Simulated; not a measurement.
W$_{3}$N in space group Fm-3m (No. 225; N on 4a, W on 4b, W on 8c) under volume change, r²SCAN in a plane-wave PAW code, scaled uniformly.

```tsv
V (Å³/atom)	E − E(relaxed) (meV/atom)	P (GPa)
12.925	?	?
13.351	?	?
13.777	10.8	8.32
14.203	0.0	0.00
14.630	9.7	-7.11
15.056	36.9	-13.15
15.482	78.9	-18.35
```

Question: Fill in the missing entries.

Answer: 
- 13.351, E − E(relaxed) (meV/atom): 45.2
- 13.351, P (GPa): 17.67
- 12.925, E − E(relaxed) (meV/atom): 106.2
- 12.925, P (GPa): 28.56

Question: What does a third-order Birch–Murnaghan fit give for V₀, B₀ and B′?

Answer: V₀ = 14.21 Å³/atom, B₀ = 253 GPa, B′ = 3.8.

The cell is a constructed one: a structure type filled with these elements; neither database checked (COD, Materials Project) lists it. Whether it is the stable phase at ambient conditions was not checked. The r²SCAN relaxation kept the symmetry of its start. At this level the phase is mechanically unstable. The run is not spin-polarised. Scalar-relativistic: spin–orbit coupling is off unless named, which matters more the heavier the elements.

Potentials: the earlier of the program's two PAW sets. The files were generated under PBE; for other functionals the program regenerates the frozen cores, and for LDA and PBEsol the local potential too.
